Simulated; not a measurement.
The cell below belongs to a search over invented structures; it isn't taken from experiment.

Input and command of a plane-wave DFT calculation:

```yaml
crystal:
  lattice:
    - [5.3724152935, 0.0, 0.0]
    - [0.3040941775, 7.1113866967, 0.0]
    - [0.4522863707, 0.7757024478, 9.2572965929]
  atoms:
    - { symbol: Dy, position: [0.5182537577, 0.015136398, 0.4742884738] }
    - { symbol: Ag, position: [0.030350448, 0.9616506085, 0.978113982] }
    - { symbol: B, position: [0.9637587354, 0.2183258229, 0.3423118613] }
    - { symbol: B, position: [0.5444599609, 0.2380613345, 0.8082986805] }
    - { symbol: B, position: [0.4805257661, 0.8162698163, 0.2072161372] }
    - { symbol: B, position: [0.0104677008, 0.7284360649, 0.648381837] }
    - { symbol: F, position: [0.1826025372, 0.2234584865, 0.4243021665] }
    - { symbol: F, position: [0.911018047, 0.01929062, 0.3390126012] }
    - { symbol: F, position: [0.9867492775, 0.3101062088, 0.2102651299] }
    - { symbol: F, position: [0.7500220395, 0.2841114186, 0.4279494435] }
    - { symbol: F, position: [0.510251919, 0.4283290033, 0.7896409707] }
    - { symbol: F, position: [0.7975803218, 0.1791721447, 0.8164602929] }
    - { symbol: F, position: [0.402913908, 0.1506961266, 0.9237229573] }
    - { symbol: F, position: [0.4579803209, 0.1557244704, 0.6740213571] }
    - { symbol: F, position: [0.2643160086, 0.7490322382, 0.161425431] }
    - { symbol: F, position: [0.4399500986, 0.0179564626, 0.2310396085] }
    - { symbol: F, position: [0.5317463897, 0.7391607972, 0.3532331688] }
    - { symbol: F, position: [0.6831554263, 0.7904396361, 0.1143709427] }
    - { symbol: F, position: [0.0183363928, 0.566133364, 0.5838685071] }
    - { symbol: F, position: [0.2094481728, 0.8521139565, 0.5837030278] }
    - { symbol: F, position: [0.0276605621, 0.7153052795, 0.795592865] }
    - { symbol: F, position: [0.7784522092, 0.841089732, 0.6127805682] }
basis:
  ecutwfc: 630
kpoints:
  mp_grid: { grid: [4, 4, 2] }
hamiltonian:
  xc: pbe
  pseudopotentials:
    kind: paw
    paw: { Dy: "pseudopotentials/pbe/nc/lanthanide_3plus/Dy.nc.paw" }
scf:
  occupations: { method: gaussian, width: 0.1 }
  lower_state_search: "off"
output:
  forces: true
  stress: true
  eigenvalues: true
relax:
  adjacent_minimum: "off"
  f_tol: 0.04
  max_steps: 70
  cell: { stress_tol: 0.4 }
```

```bash
dft run input.yaml --threads 1 --pin off --max-ram 2816MiB --backend cpu --events-out ev --progress --plain --runs-dir out
```

Processor: AMD EPYC 9R14 (Zen 4), 1 thread, on a host shared with other jobs.

Question: How long does it run, and how much memory does it take?

Answer: About 10 min, peak memory 1.3 GiB. It solves 99 bands at 20 k points (after reduction by symmetry) with about 12967 plane waves (on the last cell), in 59 SCF iterations over 8 ionic steps.

With its 4f electrons in the core of a norm-conserving potential, the lanthanide is trivalent by construction, without f bands, f moments or other valences.
